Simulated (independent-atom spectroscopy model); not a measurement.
## X-ray reflectivity of Zr / MgO

Model calculation of the specular X-ray reflectivity by Parratt recursion with Névot-Croce roughness and Henke factors; no beam divergence or background; θ is the grazing angle of incidence, not 2θ. Photon energy 10000 eV; layers from the top.

| layer | density (g/cm³) | thickness (nm) | roughness of its top (nm) |
| --- | --- | --- | --- |
| Zr | 6.2 | 1.69 | 0.56 |
| MgO | 3.58 | substrate | 0.39 |

(θ (°), log₁₀ R): (0.100, -0.01), (0.150, -0.02), (0.200, -0.03), (0.250, -0.85), (0.300, -1.34), (0.350, -1.66), (0.400, -1.90), (0.450, -2.11), (0.500, -2.28), (0.550, -2.43), (0.600, -2.58), (0.650, -2.71), (0.700, -2.84), (0.750, -2.96), (0.800, -3.08), (0.850, -3.20), (0.900, -3.31), (0.950, -3.43), (1.000, -3.55), (1.050, -3.67), (1.100, -3.78), (1.150, -3.91), (1.200, -4.03), (1.250, -4.16), (1.300, -4.29), (1.350, -4.42), (1.400, -4.56), (1.450, -4.71), (1.500, -4.86), (1.550, -5.02), (1.600, -5.18), (1.650, -5.35), (1.700, -5.54), (1.750, -5.74), (1.800, -5.95), (1.850, -6.19), (1.900, -6.45), (1.950, -6.76), (2.000, -7.13), (2.050, -7.62), (2.100, -8.42), (2.150, -8.95), (2.200, -8.15), (2.250, -7.79), (2.300, -7.60), (2.350, -7.49), (2.400, -7.42), (2.450, -7.39), (2.500, -7.39), (2.550, -7.40), (2.600, -7.43), (2.650, -7.47), (2.700, -7.51), (2.750, -7.57), (2.800, -7.64), (2.850, -7.71), (2.900, -7.79), (2.950, -7.88), (3.000, -7.97), (3.050, -8.06)

The reflectivity stays below one half from 0.25° on. Away from its ends the grid shows 1 minimum deeper than 0.02 in log₁₀ R, and log₁₀ R is -8.1 at 3.05°.
